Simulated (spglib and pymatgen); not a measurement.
Space group Amm2 (No. 38); a = 3.9833 Å, b = 5.7252 Å, c = 5.7507 Å, α = 90.00°, β = 90.00°, γ = 90.00°

```tsv
atom	site	symmetry	x	y	z
Ba	2a	mm2	0.0000	0.0000	0.0034
Ti	2b	mm2	0.5000	0.5000	0.0185
O	4e	m..	0.5000	0.2565	0.2349
O	2a	mm2	0.0000	0.0000	0.4882
```

Q: Treat the ions as point charges Ba +2, Ti +4, O -2: what are the Madelung potentials and the lattice sum per formula unit?

A: Ewald energy -177.79 eV per BaTiO3 (-17155 kJ/mol). Potentials: Ba (2a) -19.23 V, Ti (2b) -44.46 V, O (4e) 23.22 V, O (2a) 23.21 V (zero of potential: the cell average). This is the point-charge term alone, without repulsion, polarisation or covalency.

Structure: Materials Project mp-5777, relaxed with DFT. Analysis: spglib and pymatgen, 0.01 Å.
